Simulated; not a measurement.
# Pressure against volume in Nd₂Y₂Cl

The cell was found from a structure generator's guess, not taken from experiment.

Theory: DFT PBE, scalar-relativistic, plane waves, PAW, and for the lanthanide a 4f-in-core norm-conserving potential. Plane waves to 660 eV, a 12×12×4 mesh through Γ for the 5-atom cell and 0.10 eV Gaussian smearing; no spin polarisation.

```cif
data_structure
_symmetry_space_group_name_H-M 'P-3m1'
_symmetry_Int_Tables_number 164
_cell_length_a 3.7102
_cell_length_b 3.7102
_cell_length_c 13.0570
_cell_angle_alpha 90.000
_cell_angle_beta 90.000
_cell_angle_gamma 120.000
_cell_volume 155.65
loop_
_atom_site_label
_atom_site_type_symbol
_atom_site_symmetry_multiplicity
_atom_site_Wyckoff_symbol
_atom_site_fract_x
_atom_site_fract_y
_atom_site_fract_z
_atom_site_occupancy
Nd1 Nd 2 d 0.33333 0.66667 0.82726 1
Y1 Y 2 d 0.33333 0.66667 0.39065 1
Cl1 Cl 1 a 0.00000 0.00000 0.00000 1
```

The cell was set to several volumes, with shape and atoms relaxed at each where symmetry leaves them free. Pressure is positive in compression, and energies count from the lowest row. No row has a gap on its mesh.

| row | V (Å³/atom) | P (GPa) | ΔE (meV/atom) |
| --- | --- | --- | --- |
| 1 | 27.395 | 6.24 | 66.1 |
| 2 | 28.329 | ? | ? |
| 3 | 29.263 | 2.72 | 15.2 |
| 4 | 30.197 | 1.29 | 3.7 |
| 5 | 31.131 | 0.03 | 0.0 |
| 6 | 32.065 | -1.07 | 3.1 |
| 7 | 32.999 | -2.04 | 12.3 |
| 8 | 34.244 | -3.14 | 32.6 |

Question: Find B = −V·ΔP/ΔV from rows 4 and 6 and from rows 1 and 3, and from the two its slope B′ and its value B0 at zero pressure.

Answer: Rows 4 and 6 give −(30.197 + 32.065)/2 × (-1.07 − (1.29))/(32.065 − 30.197) = 39.3 GPa at a mean pressure of 0.11 GPa. Rows 1 and 3 give −(27.395 + 29.263)/2 × (2.72 − (6.24))/(29.263 − 27.395) = 53.4 GPa at a mean pressure of 4.48 GPa. So B′ = (53.4 − 39.3)/(4.48 − (0.11)) = 3.23 and B0 = 39.3 − 3.23 × (0.11) = 38.9 GPa. A third-order Birch–Murnaghan fit to all the energies gives B0 = 39.0 GPa and B′ = 3.3.

Question: Estimate the pressure and energy of row 2.

Answer: From row 5, V0 = 31.131 × (1 + (0.03)/38.9) = 31.155 Å³/atom. Murnaghan's form P = (B0/B′)·[(V0/V)^B′ − 1] gives (38.9/3.23) × [(31.155/28.329)^3.23 − 1] = 4.33 GPa; the computed pressure is 4.36 GPa, so the estimate is off by -0.03 GPa. The work of compression from row 3, with the mean of the two pressures, gives ΔE = 15.2 + (4.33 + 2.72)/2 × (29.263 − 28.329)/160.2 × 1000 = 35.8 meV/atom (1 eV/Å³ = 160.2 GPa); the computed value is 35.6 meV/atom.

All volumes keep the k mesh of the relaxed cell. A later test with randomly moved atoms came back to the same energy, though modes that don't fit the test's cell weren't probed.

The lanthanide is trivalent by construction, without f bands, f moments or other valences.

Timing: 9 of the runs behind this (inputs of 5 atoms; 1 unconverged or failed) lasted 99 s to 3.3 min of wall time each (median 2.7 min), on one thread of Arm Neoverse V1. Of these: PBE fixed-volume relaxation (7 runs), 2.4 to 3.3 min each; PBE cell relaxation, 3.1 min. Launch command: `dft run input.yaml --threads 1 --pin off --max-ram 2816MiB --backend cpu --events-out ev --progress --plain --runs-dir out`. Each time covers all that its run computed. The hosts were shared, and the program was a development build.
